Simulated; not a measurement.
## O: computed property card

O:
```xyz
4
Lattice="4.2995 0.0000 0.0000 0.0000 3.4515 0.0000 -2.1010 0.0000 4.1882" Properties=species:S:1:pos:R:3 pbc="T T T"
O      1.6587     0.0000     3.9194
O      0.5398     0.0000     0.2689
O      2.7093     1.7258     1.8250
O     -0.5108     1.7258     2.3632
```
Starting moments (μB, in the order of the atoms O O O O): 1.0 1.0 -1.0 -1.0.

Space group C2/m (No. 12), α-O2; conventional cell a = 4.6857 Å, b = 3.4515 Å, c = 4.2995 Å, α = γ = 90.00°, β = 116.64°.

Method: plane-wave PAW r²SCAN. The cell and atoms are relaxed at this level. Other levels are named where they apply.

**Cell and energy**

- Volume per atom = 15.54 Å³
- Density = 1.71 g/cm³

**Electronic structure**

- Band gap = 2.65 eV (indirect)
- Valence-band maximum = at Γ
- Conduction-band minimum = at C2 (k = 0.500, 0.500, 0.000)
- Smallest direct gap on the standard path = 2.71 eV

**Magnetism**

Magnetic order: antiferromagnetic
Net moment: 0.00 μB per atom

The cell was relaxed with r²SCAN under the symmetry of its start, as lowered by the spin order. Magnetic state: antiferromagnetic, chosen from 5 collinear starts compared on coarse meshes (ties went to the first, and starts can fall back to one state), not a proven ground state. Textbook magnetic order: antiferromagnetic. The substance is a gas or liquid at ambient conditions; this is its low-temperature solid. Other orbital occupations within this spin state were not tried. No Hubbard U is applied. A crystal of weakly bound units computed without a dispersion correction: the cell and the soft elastic constants depend strongly on that. Point labels and valley counts follow the cell and symmetry of the run, lower than the named group.

Potentials: the earlier of the program's two PAW sets. The files were generated under PBE; for other functionals the program regenerates the frozen cores, and for LDA and PBEsol the local potential too.
